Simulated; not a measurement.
Bi:
```xyz
4
Lattice="4.5778 0.0000 0.0000 0.0000 4.8606 0.0000 0.0000 0.0000 33.0000" Properties=species:S:1:pos:R:3 pbc="T T F"
Bi     0.0000     0.1045    18.2489
Bi     2.2889     2.5348    14.7511
Bi     2.2889     2.9084    17.7554
Bi     0.0000     0.4781    15.2446
```
The layer is periodic in x and y and isolated along z.

Relaxed with PBE. Special points in fractions of this cell's reciprocal vectors: Γ (0.000, 0.000, 0.000); X (0.500, 0.000, 0.000); S (0.500, 0.500, 0.000); Y (0.000, 0.500, 0.000).

Q: List the band energies nearest the valence-band maximum at these points for plane-wave PAW PBE with spin–orbit coupling.

A: In eV from the valence-band maximum; about four levels below and three above (degenerate sets whole), none deeper than 8.9 eV; points with the same levels are listed once.

```
k                    below                above
-  -----------------------  -------------------
Γ  -0.53 -0.53 -0.21 -0.21  0.51 0.51 2.19 2.19
X  -0.76 -0.76 -0.62 -0.62  0.56 0.56 0.82 0.82
S  -1.61 -1.61 -1.24 -1.24  1.74 1.74 2.02 2.02
Y  -0.34 -0.34 -0.34 -0.34  0.78 0.78 0.78 0.78
```

Space group Pmn2_1 (polar puckered (GeS)-type). The layer was typed in or built on a layer type; whether it exists free-standing was not checked. The PBE relaxation kept the symmetry of its start; whether a distortion lowers the energy is not shown.

Potentials: the later of the program's two PAW sets.
